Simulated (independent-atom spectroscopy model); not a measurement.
## Ca₃WO₆: electron backscattering and penetration

Material: Ca₃WO₆, density 4.967 g/cm³ (from a DFT-relaxed cell). Simulated by single-scattering Monte Carlo in a thick homogeneous target (6000 tracks per energy, so values carry statistical noise): Dirac partial-wave elastic cross sections of free atoms and continuous slowing down by the Joy-Luo formula, without straggling or secondary electrons. Tracks are followed down to 3 % of the beam energy or 100 eV, whichever is larger.

Input settings:

```yaml
task: "sem"
elements: ["Ca", "W", "O"]
counts: [3, 1, 6]
density: 4.967   # g/cm^3
beam_energy: [2, 3, 10]   # keV
tilt: 70   # deg
```

Beam tilt 70° from the normal.

```
beam (keV)  backscatter coefficient  mean exit energy / beam energy  depth holding 99 % of tracks (nm)  median deposition depth (nm)  radius holding 90 % of exits (nm)
         2                     0.53                            0.74                                 42                           8.3                                 29
         3                     0.53                            0.76                                 78                            16                                 51
        10                     0.57                            0.80                                510                           120                                320
```

Run: 0.39 s of CPU time on 1 thread of Intel(R) Xeon(R) Processor @ 2.60GHz (shared host), peak memory 0.87 GiB.
